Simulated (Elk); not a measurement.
The cell comes from COD entry 1523971, which wasn't checked; take it as a given geometry.

A run on ScCo: DFT, AM05, all-electron APW+lo, Dirac cores, scalar-relativistic bands (Elk 11.2.3 with local patches). The input:

```
tasks
  0
  110
  115
  15

xctype
  30

rgkmax
  8.0

gmaxvr
  16.0

lmaxapw
  10

lmaxo
  7

lmaxi
  3

nrmtscf
  2.0

nempty
  8

epspot
  1e-06

epsengy
  1e-05

maxscl
  120

hmaxvr
  6.0

lradstp
  4

swidth
  0.001

reducebf
  0.5

spinpol
  .true.

tforce
  .true.

sppath
  './'

avec
  5.94318866195 0.00000000000 0.00000000000
  0.00000000000 5.94318866195 0.00000000000
  0.00000000000 0.00000000000 5.94318866195

atoms
  2
  'Sc.in'
  1
  0.500000000000 0.500000000000 0.500000000000   0.000 0.000 0.000
  'Co.in'
  1
  0.000000000000 0.000000000000 0.000000000000   0.000 0.000 -0.500

ngridk
  9 9 9
```

Sphere radii set in the species files: Co 2.37, Sc 2.37 bohr.

Messages:

```
Error(init0): requested spin-polarised run with spin-unpolarised
 exchange-correlation functional
```

Q: Did this run give a result to trust?

A: No result was made: Error(init0): requested spin-polarised run with spin-unpolarised exchange-correlation functional.

Time and hardware: the Elk run behind this (2 atoms in its input) lasted 0.02 s of wall time on one thread (processor not recorded).
